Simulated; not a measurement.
Input file for the unnamed code:

Unnamed-code input:
```yaml
crystal:
  lattice:
    - [2.8938903728, 0.0, 0.0]
    - [0.0, 2.8938903728, 0.0]
    - [0.0, 0.0, 2.8938903728]
  atoms:
    - { symbol: Al, position: [0.5, 0.5, 0.5] }
    - { symbol: Ni, position: [0.0, 0.0, 0.0] }
kpoints:
  mp_grid: { grid: [14, 14, 14] }
basis: { xc_grid: 2 }
hamiltonian:
  xc: pbe
  pseudopotentials: { paw: { folder: ./paw }, kind: paw }
scf:
  occupations: { method: gaussian, width: 0.1 }
relax:
  f_tol: 0.01
  max_steps: 60
  cell: { stress_tol: 0.015 }
output: { eigenvalues: true }
```

Output (shortened):

```
Relaxation: its limit of steps is 60 (relax.max_steps)
Pseudopotentials: kind: paw
Pseudopotential: Al, paw, valence charge 3
Pseudopotential: Ni, paw, valence charge 18
Functional definition: PBE
Crystal: 2 atoms, lattice volume = 24.235 Å³
Basis set: ecut = 420 eV, 461 PW (Γ), exchange–correlation on 40×40×40 points (8 copies of the dense FFT grid, shifted against one another)
Bands: 15, of which v1, the nominal top of the filled ones, is band 11 counted from 1 (10 counted from 0)
Symmetry: 48 space group operations
Space group: Pm-3m (ITA 221), of the structure as read, at distance tolerance 2.9e-5 Å
k-points: 120 of 2744
Initial density: superposition of atomic densities (chi_scale 0.1, normalization cell, long waves kept (reshape's long-wave potential 0.00 eV rms))
Initial wavefunctions: pseudopotential atomic-orbital guess
Eigensolver: davidson
Functional: x = pbe(κ = 0.804, μ = 0.2195149727645171), c = pbe(β = 0.06672455060314922)
all-band conjugate gradients solve this SCF's bands
SCF 1 converged in 7 iterations: F = -6378.539092 eV  dr2 = 3.03e-8
relax step   1: F+E_penalty+E_count = -6378.53909219 eV  Δ(F+E_penalty+E_count) = +0.000e0 eV  max|allowed force component| = 0.0 eV/Å  Δτ_max = 0.0000 Å  P = -0.172 GPa  Ω = 24.235 Å³  (7 SCF iters, dr2 threshold 1.00e-7 eV, accepted)
density extrapolation: transplant  |δρ|_rms = 2.463e-2 e/Å³  SAD shift = 1.484e-3 e/Å³
Crystal: 2 atoms, lattice volume = 24.219 Å³
Initial density: handed on by an earlier stage of this run
Initial wavefunctions: those handed on with the density
SCF 2 converged in 6 iterations: F = -6378.539110 eV  dr2 = 2.31e-14
relax step   2: F+E_penalty+E_count = -6378.53911022 eV  Δ(F+E_penalty+E_count) = -1.803e-5 eV  max|allowed force component| = 0.0 eV/Å  Δτ_max = 0.0000 Å  P = -0.067 GPa  Ω = 24.219 Å³  energy of the carried Pulay correction = +5.834e-6 eV  (6 SCF iters, dr2 …
density extrapolation: transplant  |δρ|_rms = 2.464e-2 e/Å³  SAD shift = 9.485e-4 e/Å³
Crystal: 2 atoms, lattice volume = 24.209 Å³
SCF 3 converged in 6 iterations: F = -6378.539116 eV  dr2 = 8.03e-15
relax step   3: F+E_penalty+E_count = -6378.53911609 eV  Δ(F+E_penalty+E_count) = -5.870e-6 eV  max|allowed force component| = 0.0 eV/Å  Δτ_max = 0.0000 Å  P = +0.001 GPa  Ω = 24.209 Å³  energy of the carried Pulay correction = +9.561e-6 eV  (6 SCF iters, dr2 …
Crystal: 2 atoms, lattice volume = 24.209 Å³
Initial wavefunctions: pseudopotential atomic-orbital guess (no wavefunctions were taken with the density)
SCF 4 converged in 9 iterations: F = -6378.539108 eV  dr2 = 2.82e-17
relax step   4: F+E_penalty+E_count = -6378.53910785 eV  Δ(F+E_penalty+E_count) = +8.249e-6 eV  max|allowed force component| = 0.0 eV/Å  Δτ_max = 0.0000 Å  P = +0.001 GPa  Ω = 24.209 Å³  stress off target by 8.69e-4 GPa  SCF on the basis re-selected at this …
SCF converged after 9 iterations
Stability not checked: this state was not tested for a lower state beside it, because too few of the mixer's solves of this state at the end of the SCF gave a …
Free energy (F): -6378.539108 eV
Harris-Foulkes:  -6378.539108 eV  (|F-HF|=1.82e-12)
Internal energy: -6378.533937 eV  (E = F + TS)
E sigma→0 (E₀):  -6378.536522 eV
Entropy (-TS):   -0.005171 eV (-2.585 meV/atom)
Fermi energy:    13.638235 eV
--- Per-component energies (eV) ---
  E_band       = -342.178080
  E_kinetic    = 367.520258
  E_local      = -3762.494612  (includes V_loc(G=0)·N_el)
  E_nonlocal   = -108.298258
  E_hartree    = 1972.006876
  E_xc         = -152.230930
  E_vxc        = -177.032118  (∫ρ·V_xc dr)
  E_paw        = -2127.967005  (= ΣΔE_a)
  E_vpaw       = -605.888039  (= ΣTr[D̂ρ^β])
  E_aug_tail   = 0.000937  (compensation charges beyond the density's cutoff)
  E_ewald      = -2567.071203
  E_smearing   = -0.005171  (= −TS)
  E_closure    =  0.000000  (closes the sum)
  Σ components = -6378.539108   (vs F -6378.539108, Δ=0.00e0)
--- Forces (eV/Å), atoms counted from 1 ---
  atom   1  Al     0.00000000     0.00000000     0.00000000
  atom   2  Ni     0.00000000     0.00000000     0.00000000
  max |Σ_I F_I| component: 0.0 eV/Å
--- Stress (GPa, compression-positive) ---
        0.000869       0.000000       0.000000
        0.000000       0.000869       0.000000
        0.000000       0.000000       0.000869
  P = ⅓ Tr σ = 0.0009 GPa (0.009 kbar)
  The stress holds the Pulay correction. Without it, at fixed plane waves, as pw.x and ABINIT print it: P = -0.0568 GPa
  The stress includes an estimate of the error left by incomplete SCF convergence (largest component 0.0000 GPa).
--- Band table (eV; the first three rows and the last of 120) ---
  k-point 0: bands = ["-89.6139", "-50.0191", "-50.0191", "-50.0191", "2.5959", "10.4908", "10.4908", "12.1599", "12.1599", "12.1599", "19.0913", "19.0913", "19.0913", "21.7116", "21.7116"]
  k-point 1: bands = ["-89.6138", "-50.0201", "-50.0190", "-50.0190", "2.6891", "10.4832", "10.5127", "12.1193", "12.1193", "12.1642", "18.1251", "19.2143", "19.2143", "21.7175", "22.5780"]
  k-point 2: bands = ["-89.6136", "-50.0232", "-50.0188", "-50.0188", "2.9674", "10.4359", "10.5748", "12.0097", "12.0097", "12.1763", "16.5426", "19.5718", "19.5718", "21.7350", "23.8110"]
  k-point 119: bands = ["-89.6099", "-50.0368", "-50.0368", "-50.0368", "9.6228", "9.6228", "9.6228", "12.7119", "12.7119", "15.6342", "15.6342", "15.6342", "17.2494", "18.0712", "18.0712"]
  band table: 15 of 15 bands, residual norms ≤ 1.0e-3 eV
--- Relaxed structure (3 steps of the walk, 3 accepted, 1 SCFs on fresh bases) ---
  F+E_penalty+E_count = -6378.53910785 eV   max|allowed force component| = 0.0 eV/Å   (the final SCF, on the basis selected at the relaxed cell)
to start a new deck from the relaxed geometry:
  cell:  # Å, volume = 24.2086 Å³
    - [2.8928325034379534, 0.0, 0.0]
    - [0.0, 2.8928325034379534, 0.0]
    - [0.0, 0.0, 2.8928325034379534]
  atoms:
    - { symbol: Al, position: [0.5, 0.5, 0.5] }
    - { symbol: Ni, position: [0.0, 0.0, 0.0] }
```

Cost: about 9 core-seconds (a rough figure) on shared cores.

The PBE relaxation kept the symmetry of its start. The run is not spin-polarised.

Potentials: the earlier of the program's two PAW sets.

The unnamed code is a plane-wave DFT program.
